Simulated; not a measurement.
**Pa2Ge (antifluorite structure)**

Level of theory: DFT, LDA, scalar-relativistic, collinear spin; plane waves to 420 eV with PAW datasets, 8×8×8 k-mesh, Gaussian smearing of 0.05 eV. The datasets are the program's generated set soft_2.

```cif
data_structure
_symmetry_space_group_name_H-M 'Fm-3m'
_symmetry_Int_Tables_number 225
_cell_length_a 6.6125
_cell_length_b 6.6125
_cell_length_c 6.6125
_cell_angle_alpha 90.000
_cell_angle_beta 90.000
_cell_angle_gamma 90.000
_cell_volume 289.13
loop_
_atom_site_label
_atom_site_type_symbol
_atom_site_symmetry_multiplicity
_atom_site_Wyckoff_symbol
_atom_site_fract_x
_atom_site_fract_y
_atom_site_fract_z
_atom_site_occupancy
Pa1 Pa 8 c 0.25000 0.75000 0.75000 1
Ge1 Ge 4 a 0.00000 0.00000 0.00000 1
```

The structure was built from a prototype; whether the compound forms in it isn't claimed.

Magnetic state: non-magnetic, site spin moments none.

The cell above was scaled in volume, its shape and atoms being fixed by the lattice's symmetry. Energies are counted from the cell above.

```
V (Å³/atom)  ΔE (meV/atom)  P (GPa)
      23.13           13.3      4.5
      23.61            3.3      2.2
      24.09            0.0      0.0
      24.58            3.0     -2.0
      25.06           11.7     -3.8
```

(1) What do the points give for the equilibrium volume, the bulk modulus and its pressure derivative (third-order Birch–Murnaghan)?

Answer:

(1) V0 = 24.10 Å³/atom, B0 = 104 GPa, B0′ = 3.6.

B0·V0 = 103.7 GPa × 24.10 Å³ = 15.60 eV/atom sets the scale: near the minimum ΔE ≈ ½ B0 V0 x², with x = V/V0 − 1, and a pressure of 1.0 GPa squeezes the volume by about 1 %. At the ends of the curve: x = −4.0 % predicts 12.5 meV/atom and the run gives 13.3; x = +4.0 % predicts 12.4 meV/atom and the run gives 11.7. Compression costs more and expansion less than the parabola says, since the crystal stiffens as it shrinks; B0′ measures that.

No spin–orbit coupling, a notable omission for heavy elements. The starting moments died out; a magnetic state reached from other starts isn't excluded. The run is a metal.

Run times: 5 of the runs behind this (inputs of 3 atoms) needed 9.3 to 20 s of wall time each (median 10 s), on 4 threads (processor not recorded). The program was a development build.
